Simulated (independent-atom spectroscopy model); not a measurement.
Simulated ion backscattering from a thin film (Rutherford cross sections with L'Ecuyer screening, mean atomic weights, no energy loss or resonances); ideal resolution, and atoms about as light as the ion give no peak. Conditions: 2 MeV ⁷Li ions, scattering angle 160°.

Question: Which composition gives this spectrum?

```tsv
energy (keV)	relative intensity
1615	17.8
1691	100.0
1736	38.7
```

In this model the signal per atom, relative to the largest, is 0.459 for the peak at 1615, 0.737 for the peak at 1691, 1.00 for the peak at 1736.

A. Dy₁₄Te₂Ir₃
B. Dy₇Te₂Ir₂
C. Dy₁₄TeIr₃
D. Dy₁₄TeIr₂

Answer: B. Assignments: 1615 Te, 1691 Dy, 1736 Ir. Intensity over signal per atom gives Te 17.8/0.459 ≈ 39, Dy 100.0/0.737 ≈ 140, Ir 38.7/1.00 ≈ 39, in the ratio 2 : 7 : 2.
